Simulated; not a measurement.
# Trial structures of Zn3PBr3

Zn3PBr3 was placed in 3 structures, taken from a database of computed structures, borrowed from other compounds or built from prototypes, and relaxed with PBEsol and then r2SCAN+rVV10 in a PAW code, symmetry kept. Energies are static, from a final single point; gaps are the least over its mesh and special points. Computed values for non-magnetic cells; some structures come from databases, others from prototypes and may be hypothetical.

| start | ends in | volume (Å³/atom) | energy, r2SCAN+rVV10 (meV/atom) | gap, r2SCAN+rVV10 (eV) | shaken (PBEsol) |
| --- | --- | --- | --- | --- | --- |
| database cell Pm (7 atoms) | Pm | 25.48 | 0 | 2.17 | returns (7 atoms) |
| Tl3SbS3 type (No. 160) | R3m | 24.96 | 138 | 1.87 | returns (7 atoms) |
| Ca3PCl3 type (No. 221) | Pm-3m | 20.75 | 273 | metal | falls 64 meV |

Energies count from the lowest cell; the last column tells what a randomly displaced small cell does when relaxed without symmetry, which tests only the distortions that fit it.

Of the symmetric cells the lowest is the one started from database cell Pm (7 atoms), which ends in Pm (No. 6), 138 meV an atom below the next (Tl3SbS3 type (No. 160)). Other structures, not tried here, could lie lower.

The falls are PBEsol's, in meV an atom on the shaken cell's own mesh; a cell that falls isn't a minimum, and its place in the table may change once it distorts.

The cells in order of energy (the first three):
- database cell Pm (7 atoms): Pm, 25.48 Å³ an atom. Around Zn lie 2 P at 2.27 Å and 2 Br at 2.59–2.60 Å; around Zn lie 1 P at 2.26 Å and 3 Br at 2.43–2.55 Å; around Zn lie 1 P at 2.27 Å and 3 Br at 2.43–2.56 Å; around P lie 4 Zn at 2.26–2.27 Å; around Br lie 3 Zn at 2.56–2.60 Å; around Br lie 2 Zn at 2.43 Å; around Br lie 3 Zn at 2.55–2.59 Å.
- Tl3SbS3 type (No. 160): R3m, 24.96 Å³ an atom. Zn is surrounded by 1 P at 2.25 Å and 3 Br at 2.49–2.61 Å; P is surrounded by 3 Zn at 2.25 Å; Br is surrounded by 3 Zn at 2.49–2.61 Å.
- Ca3PCl3 type (No. 221): Pm-3m, 20.75 Å³ an atom. Around Zn lie 2 P at 2.63 Å and 4 Br at 2.63 Å; around P lie 6 Zn at 2.63 Å; around Br lie 4 Zn at 2.63 Å.

The lowest symmetric cell:
```
Zn P Br
1.0
     6.52967    0.00000    0.04201
     0.00000    3.98985    0.00000
    -0.03134    0.00000    6.84562
Zn P Br
3 1 3
Direct
  0.47022 0.00000 0.30660
  0.50606 0.50000 0.87616
  0.02502 0.50000 0.14522
  0.37088 0.50000 0.18109
  0.86764 0.00000 0.32661
  0.87353 0.50000 0.82154
  0.38265 0.00000 0.67613
```

Spin-orbit coupling is left out.

Wall-clock times with 7 atoms in the input: r2SCAN+rVV10 single point (3 runs), 6.8 to 27 s each; PBEsol relaxation (6 runs), 7.2 to 87 s each; r2SCAN+rVV10 relaxation (3 runs), 15 to 47 s each. They ran on 4 threads of various AMD EPYC and Arm Neoverse processors. Launch command: `dft run input.yaml --threads 4 --pin off --max-ram 4608MiB --backend cpu --events-out ev --progress --plain --runs-dir out`. This isn't a like-for-like benchmark. The hosts were shared, and the program was a development build.
